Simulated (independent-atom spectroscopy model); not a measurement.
Simulated ion backscattering from a thin film (Rutherford cross sections with L'Ecuyer screening, mean atomic weights, no energy loss or resonances); ideal resolution, and atoms about as light as the ion give no peak. Conditions: 2 MeV ⁴He ions, scattering angle 160°.

Question: Which composition gives this spectrum?

| energy (keV) | relative intensity |
| --- | --- |
| 1715 | 17.3 |
| 1820 | 100.0 |

In this model the signal per atom, relative to the largest, is 0.433 for the peak at 1715, 1.00 for the peak at 1820.

A. HoRu₂
B. Ho₃Ru₂
C. Ho₁₀Ru
D. Ho₅Ru₂

Answer: D. Assignments: 1715 Ru, 1820 Ho. Intensity over signal per atom gives Ru 17.3/0.433 ≈ 40, Ho 100.0/1.00 ≈ 100, in the ratio 2 : 5.
